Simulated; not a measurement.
# Notes on BeH$_{2}$

```
Be H
1.0
     0.00000    2.03645    2.03645
     2.03645    0.00000    2.03645
     2.03645    2.03645    0.00000
Be H
1 2
Direct
  0.00000 0.00000 0.00000
  0.25000 0.25000 0.25000
  0.75000 0.75000 0.75000
```

The numbers come from plane-wave PAW DFT: r2SCAN, no spin polarisation, 500 eV, 14×14×14 Γ-centred k points, fermi-dirac occupations (width 0.1019 eV). Nothing was relaxed.

(1) What is the formation energy?

(2) Is the cell too large or too small?

(3) Metal or insulator?

(4) Which element gives electrons and which takes them?

Origin: a known structure type with other elements, at an estimated volume, so it need not be a known compound.

Answers

(1) 0.47 eV an atom against the elements' usual phases (free molecules for gases, crystals otherwise, with no correction for O₂ or N₂), so at this geometry it isn't bound against them. Relaxing would lower it.

(2) The pressure is -7.6 GPa (compression positive), so with the atoms held at these fractions the cell would first shrink.

(3) It is a metal, with about 0.3 states/eV a cell as the mean within 0.25 eV of the Fermi level.

(4) Bader charges in e: Be +1.70, H -0.85. In the mean Be gives up most and H takes most.

Timing: the run behind this (3 atoms in its input) took 14 s of wall time on one thread (processor not recorded). The program was a development build.
